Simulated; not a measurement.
# Yb2SnSe: balancing the decomposition

Theory: DFT PBE, scalar-relativistic, plane waves, PAW. Settings: cutoff 420 eV, Γ-centred meshes spaced at most about 0.3 Å⁻¹, and about 0.25 Å⁻¹ or finer for metals (2π included), Gaussian smearing. No spin polarisation.

The zero of energy is the elements' standard structures at the same level; no fitted shifts are applied. The references include grey tin.

Temperature and zero-point effects are left out. In such compounds of Yb a zero gap at this level may well be an artefact, since no Hubbard U is applied. The reference form of Se is held partly by dispersion forces, which this level lacks.

A trial structure of Yb2SnSe (reached from: CuSnPd2 type (P4/mmm); relaxed: space group P4/mmm (No. 123), a = 5.403 Å, c = 3.568 Å) has a formation energy of -0.932 eV/atom. At its composition the lowest mixture among the elements and 13 reference phases computed alike (others may be missing) consists of these:

```
        phase  source  ΔE_f (eV/atom)
 YbSe (Fm-3m)     COD          -1.929
YbSn (P4/mmm)     COD          -0.617
```

Question: Write the balanced decomposition and find its energy per atom, per formula unit and per mole of formula units.

Answer: Balancing Yb, Sn and Se gives Yb2SnSe → YbSe + YbSn. The left side holds 4 atoms, and the products take 2/4 (YbSe) and 2/4 (YbSn) of them. The mixture therefore lies at 2/4 × (-1.929) + 2/4 × (-0.617) = -1.273 eV/atom. The reaction energy is -1.273 − (-0.932) = -0.341 eV/atom. Times 4 atoms that is -1.364 eV per Yb2SnSe, and times 96.485 it is -132 kJ per mole of Yb2SnSe. Decomposition is downhill, so the trial structure is unstable against this mixture.
